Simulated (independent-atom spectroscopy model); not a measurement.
Calculated thin-foil intensities (RBEB ionisation, xraylib yields and rates) for an ideal detector. Only a fixed set of main lines is modelled (Kα, Kβ; from Sc Lℓ, Lη, Lα, Lβ1-4,6,15, Lγ1-3; from Gd Mα and Mβ, which are rough), and Siegbahn partners within 80 eV are merged at their weighted mean. Lines under 0.5 % are left out. Conditions: 120 keV beam, spectrum up to 20 keV.

Question: Which composition gives this spectrum?

```
energy (keV)  relative intensity
       1.487                91.0
       1.554                 1.2
       1.740                95.5
       1.836                 2.6
       4.633                 4.0
       5.146                 1.2
       5.228               100.0
       5.722                43.6
       5.723                 6.6
       5.829                 9.8
       5.893                0.92
       6.090                16.5
       6.604                 7.4
       6.894                 3.9
```

In this model the signal per atom, relative to the largest, is 0.910 for the peak at 1.487, 0.955 for the peak at 1.740, 1.00 for the peak at 5.228.

A. Nd₂Al₂Si
B. NdAlSi₂
C. NdAl₂Si₂
D. NdAlSi

Answer: D. Assignments: 1.487 Al Kα1,2, 1.554 Al Kβ1,3, 1.740 Si Kα1,2, 1.836 Si Kβ1,3, 4.633 Nd Lℓ, 5.146 Nd Lη, 5.228 Nd Lα1,2, 5.722 Nd Lβ1, 5.723 Nd Lβ4, 5.829 Nd Lβ3, 5.893 Nd Lβ6, 6.090 Nd Lβ2,15, 6.604 Nd Lγ1, 6.894 Nd Lγ2,3. Intensity over signal per atom gives Al 91.0/0.910 ≈ 100, Si 95.5/0.955 ≈ 100, Nd 100.0/1.00 ≈ 100, in the ratio 1 : 1 : 1.
